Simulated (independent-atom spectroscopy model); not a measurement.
## X-ray reflectivity of CdTe / TaN / Co / InP

Simulated: specular X-ray reflectivity by Parratt recursion with Névot-Croce roughness and Henke factors; no beam divergence or background; θ is the grazing angle of incidence, not 2θ. Photon energy 6930.3 eV; layers from the top.

| layer | density (g/cm³) | thickness (nm) | roughness of its top (nm) |
| --- | --- | --- | --- |
| CdTe | 5.35 | 6.92 | 0.57 |
| TaN | 13.71 | 2.49 | 0.8 |
| Co | 8.23 | 3.39 | 0.17 |
| InP | 4.81 | substrate | 0.76 |

```
θ (°)  log₁₀ R
  0.1    -0.03
 0.15    -0.05
  0.2    -0.07
 0.25    -0.10
  0.3    -0.14
 0.35    -0.20
  0.4    -0.33
 0.45    -0.57
  0.5    -0.96
 0.55    -1.50
  0.6    -1.75
 0.65    -1.66
  0.7    -1.62
 0.75    -1.68
  0.8    -1.78
 0.85    -1.92
  0.9    -2.07
 0.95    -2.22
    1    -2.39
 1.05    -2.60
  1.1    -2.87
 1.15    -3.14
  1.2    -3.22
 1.25    -3.09
  1.3    -2.95
 1.35    -2.88
  1.4    -2.88
 1.45    -2.96
  1.5    -3.10
 1.55    -3.32
  1.6    -3.63
 1.65    -4.07
  1.7    -4.62
 1.75    -4.69
  1.8    -4.39
 1.85    -4.22
  1.9    -4.17
 1.95    -4.20
    2    -4.31
 2.05    -4.49
  2.1    -4.76
 2.15    -5.16
  2.2    -5.63
 2.25    -5.50
  2.3    -5.11
 2.35    -4.87
  2.4    -4.73
 2.45    -4.68
  2.5    -4.69
 2.55    -4.76
  2.6    -4.87
 2.65    -5.02
  2.7    -5.16
 2.75    -5.25
  2.8    -5.23
 2.85    -5.16
  2.9    -5.10
 2.95    -5.07
    3    -5.08
 3.05    -5.12
```

The reflectivity stays below one half from 0.4° on. Away from its ends the grid shows 5 minima deeper than 0.02 in log₁₀ R, and log₁₀ R is -5.1 at 3.05°.
